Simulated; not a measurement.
The relaxed structure here is a generated cell of K: the first start was made by placing the elements on the sites of a structure type, and the end was not matched to a known phase here, so it may be hypothetical. Known forms of K include space group No. 229.

One stationary structure of K. Space group Pm-3n (No. 223). Level of theory: r2SCAN (plane waves to 500 eV, PAW, scalar-relativistic).

```cif
data_K8
_chemical_formula_sum 'K8'
_space_group_name_H-M_alt 'P 1'
_space_group_IT_number 1
_cell_length_a 8.49339
_cell_length_b 8.49339
_cell_length_c 8.49339
_cell_angle_alpha 90.000
_cell_angle_beta 90.000
_cell_angle_gamma 90.000
loop_
_space_group_symop_operation_xyz
  'x, y, z'
loop_
_atom_site_label
_atom_site_type_symbol
_atom_site_fract_x
_atom_site_fract_y
_atom_site_fract_z
_atom_site_occupancy
K1 K 0.25000 0.00000 0.50000 1
K2 K 0.75000 0.00000 0.50000 1
K3 K 0.00000 0.50000 0.25000 1
K4 K 0.00000 0.50000 0.75000 1
K5 K 0.50000 0.25000 0.00000 1
K6 K 0.50000 0.75000 0.00000 1
K7 K 0.00000 0.00000 0.00000 1
K8 K 0.50000 0.50000 0.50000 1
```

```json
{
  "volume_per_atom": "76.59 Å³",
  "band_gap": "no gap (metallic)",
  "Density of states at the Fermi level": "about 0.80 states/eV/atom (0.05 eV Fermi–Dirac broadening, 6×6×6 k-mesh)",
  "shortest_distances": "K–K 4.25 Å",
  "k-mesh": "6×6×6"
}
```

No spin polarisation in the result.

The run could not lose the symmetry of its start; a randomly shaken copy of 8 atoms returns to this structure.

All atoms sit on sites fixed by symmetry, so only the cell could relax.
